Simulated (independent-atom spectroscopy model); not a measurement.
**X-ray reflectivity of Al₂O₃ / GaN / V / MgO**

Model calculation of the specular X-ray reflectivity by Parratt recursion with Névot-Croce roughness and Henke factors; no beam divergence or background; θ is the grazing angle of incidence, not 2θ. Photon energy 10000 eV; layers from the top.

```
layer  density (g/cm³)  thickness (nm)  roughness of its top (nm)
Al₂O₃             3.53            35.7                       0.65
  GaN             5.58              51                       0.99
    V              5.7            5.15                       0.67
  MgO             3.58       substrate                       0.99
```

(θ (°), log₁₀ R): (0.060, 0.00), (0.070, 0.00), (0.080, 0.00), (0.090, 0.00), (0.100, 0.00), (0.110, 0.00), (0.120, 0.00), (0.130, 0.00), (0.140, -0.01), (0.150, -0.01), (0.160, -0.01), (0.170, -0.01), (0.180, -0.01), (0.190, -0.01), (0.200, -0.02), (0.210, -0.02), (0.220, -0.05), (0.230, -0.45), (0.240, -0.10), (0.250, -0.15), (0.260, -1.35), (0.270, -1.15), (0.280, -1.09), (0.290, -0.98), (0.300, -0.85), (0.310, -2.12), (0.320, -1.35), (0.330, -2.07), (0.340, -1.71), (0.350, -1.45), (0.360, -2.27), (0.370, -1.60), (0.380, -1.47), (0.390, -2.24), (0.400, -2.41), (0.410, -2.02), (0.420, -3.12), (0.430, -2.25), (0.440, -1.86), (0.450, -2.20), (0.460, -2.70), (0.470, -2.15), (0.480, -2.27), (0.490, -3.52), (0.500, -2.78), (0.510, -2.51), (0.520, -3.04), (0.530, -2.80), (0.540, -2.39), (0.550, -2.52), (0.560, -3.14), (0.570, -3.02), (0.580, -2.88), (0.590, -3.43), (0.600, -3.49), (0.610, -2.92), (0.620, -2.95), (0.630, -3.20), (0.640, -3.06), (0.650, -2.98)

The reflectivity stays below one half from 0.26° on. Away from its ends the grid shows 13 minima deeper than 0.02 in log₁₀ R, and log₁₀ R is -3.0 at 0.65°. Above the critical angle this step would barely resolve the fastest fringes.
